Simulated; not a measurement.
The relaxed structure here is a generated cell of PtSe2: the first start was made by a random draw of sites in a space group, and the end was not matched to a known phase here, so it may be hypothetical. Known forms of PtSe2 include space group No. 164.

The end point of a relaxation of PtSe$_{2}$. All values below come from PBE (plane waves to 420 eV, PAW, scalar-relativistic).

```
CELL_PARAMETERS angstrom
      5.78410     0.00000     0.00000
      0.00000     5.78410     0.00000
      0.00000     0.00000     4.02222
ATOMIC_POSITIONS crystal
  Pt 0.50000 0.50000 0.00000
  Pt 0.00000 0.00000 0.50000
  Se 0.18980 0.18980 0.00000
  Se 0.81020 0.81020 0.00000
  Se 0.68980 0.31020 0.50000
  Se 0.31020 0.68980 0.50000
```

Problem. Find the space group and the Wyckoff positions (tolerance 0.01 Å).

Solution. Space group P4₂/mnm (No. 136); a = b = 5.7841 Å, c = 4.0222 Å, α = β = γ = 90.00°

```json
[
 {"atom": "Pt", "site": "2b", "symmetry": "m.mm", "x": "0.0000", "y": "0.0000", "z": "0.5000"},
 {"atom": "Se", "site": "4f", "symmetry": "m.2m", "x": "0.1898", "y": "0.1898", "z": "0.0000"}
]
```

This is the rutile type.

Problem. Give the shortest distances between elements (the closest pairs, up to four, under 3.6 Å).

Solution. Pt–Se 2.54 Å; Se–Se 3.11 Å.

```yaml
volume_per_atom: 22.43 Å³
band_gap: no gap (metallic)
Density of states at the Fermi level: about 1.3 states/eV/atom (0.05 eV Fermi–Dirac broadening, 8×8×12 k-mesh)
```

No spin polarisation in the result. A magnetic state may lie lower.

The run could not lose the symmetry of its start, so the end can be a saddle point.
